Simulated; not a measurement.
Sr2MnO4:
```
CELL_PARAMETERS angstrom
      2.65121    -6.21026     0.00000
      2.65121     6.21026     0.00000
      0.00000     0.00000     5.30184
ATOMIC_POSITIONS crystal
  Sr 0.35554 0.64446 0.00000
  Sr 0.64446 0.35554 0.00000
  Mn 0.00000 0.00000 0.00000
  O  0.25000 0.25000 0.75000
  O  0.75000 0.75000 0.75000
  O  0.15610 0.84390 0.00000
  O  0.84390 0.15610 0.00000
  Sr 0.85554 0.14446 0.50000
  Sr 0.14446 0.85554 0.50000
  Mn 0.50000 0.50000 0.50000
  O  0.75000 0.75000 0.25000
  O  0.25000 0.25000 0.25000
  O  0.65610 0.34390 0.50000
  O  0.34390 0.65610 0.50000
```
The run is spin-polarised.

Relaxed with PBEsol. Signs of the starting moments, in the order of the atoms: 0 0 + 0 0 0 0 0 0 − 0 0 0 0.

### Question
Give charges and volumes of the independent atoms from Bader basins, plane-wave PAW PBEsol.

### Answer


| atom | Bader charge (e) | Bader volume (Å³) |
|---|---|---|
| Sr1 | +1.53 | 15.6 |
| Mn3 | +1.81 | 6.7 |
| O4 | -1.16 | 10.4 |
| O6 | -1.28 | 14.3 |
| Mn10 | +1.81 | 6.7 |

Space group I4/mmm. The workflow started from an entry of the Crystallography Open Database (COD). Its standing as an ambient phase is unchecked. The cell was relaxed with PBEsol under the symmetry of its start, as lowered by the spin order; whether a distortion lowers the energy is not shown. Magnetic state: antiferromagnetic, chosen from 5 collinear starts compared on coarse meshes (ties went to the first, and starts can fall back to one state), not a proven ground state. No Hubbard U is applied.

Potentials: the later of the program's two PAW sets.
